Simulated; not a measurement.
**How much do the gradients of Ag₈S depend on the method?**

Cell: a structure deposited in the COD whose atoms were relaxed with PBE, the cell held.

```cif
data_Ag8S
_symmetry_space_group_name_H-M 'Imm2'
_symmetry_Int_Tables_number 44
_cell_length_a 5.9000
_cell_length_b 6.4000
_cell_length_c 8.7000
_cell_angle_alpha 90.000
_cell_angle_beta 90.000
_cell_angle_gamma 90.000
loop_
_atom_site_label
_atom_site_type_symbol
_atom_site_symmetry_multiplicity
_atom_site_Wyckoff_symbol
_atom_site_fract_x
_atom_site_fract_y
_atom_site_fract_z
Ag1 Ag 4 d 0.0000 0.2399 0.3857
Ag3 Ag 4 c 0.2570 0.0000 0.6347
Ag5 Ag 4 d 0.5000 0.1930 0.3556
Ag7 Ag 4 c 0.7302 0.0000 0.1433
S S 2 a 0.0000 0.0000 0.9614
```

One atom of each set is listed; the run and its k-mesh use a cell of 9 atoms with edges of 6.15, 6.15, 6.15 Å.

First run. Level of theory: DFT, PBE, plane waves and PAW, scalar-relativistic, 420 eV cutoff, Γ-centred 8×8×8 k-points, Fermi–Dirac smearing 0.05 eV.

```csv
site,V_zz (10²¹ V/m²),η
Ag1,-2.72,0.09
Ag3,-4.74,0.08
Ag5,-18.19,0.03
Ag7,-15.26,0.12
S,0.76,0.68
```

Second run. The same atoms and settings, except that the functional is r2SCAN and the cutoff is 500 eV.

(1) What does the second run give?

## Answers

(1) 

```
site    V_zz     η  change of V_zz
 Ag1   -3.74  0.05           -1.02
 Ag3   -5.92  0.10           -1.18
 Ag5   -21.4  0.02           -3.24
 Ag7  -18.26  0.11           -3.00
   S    0.71  0.19           -0.05
```

The largest change of V_zz is on Ag5, from -18.19 to -21.4. In per cent, |V_zz| changes by +18 to +38 on Ag (all sites that start above 2). Where |V_zz| stays above 0.1, η moves most on S, from 0.68 to 0.19.

The run finds no gap above 0.1 eV (a metal, or nearly one), so the gradients can move by 10 % or more with the k-mesh. Without spin–orbit coupling (the program notes it for Ag) the gradients can shift by some per cent, and by up to a factor of two, as the program warns. The database positions were far from equilibrium, so the relaxed structure may not be the compound's real one.
For the first run: At this cell the PBE pressure is 11 GPa (principal stresses up to 15 GPa in size), so with PBE the cell would grow if it were relaxed. The entry's cell may itself be off.
For the second run: At this cell the r2SCAN pressure is 9 GPa (principal stresses up to 13 GPa in size), so with r2SCAN the cell would grow if it were relaxed. The entry's cell may itself be off. The largest force is 0.3 eV/Å, so the atoms aren't at the calculated equilibrium and relaxing them would move these values.

Time and hardware: of two timed runs behind this (inputs of 9 atoms), the shorter took 6.1 min of wall time and the longer 12 min, on one thread of Arm Neoverse V2. Launch command: `dft run input.yaml --threads 1 --pin off --max-ram 3072MiB --backend cpu --events-out ev --progress --plain --runs-dir out`. The hosts were shared, and the program was a development build.
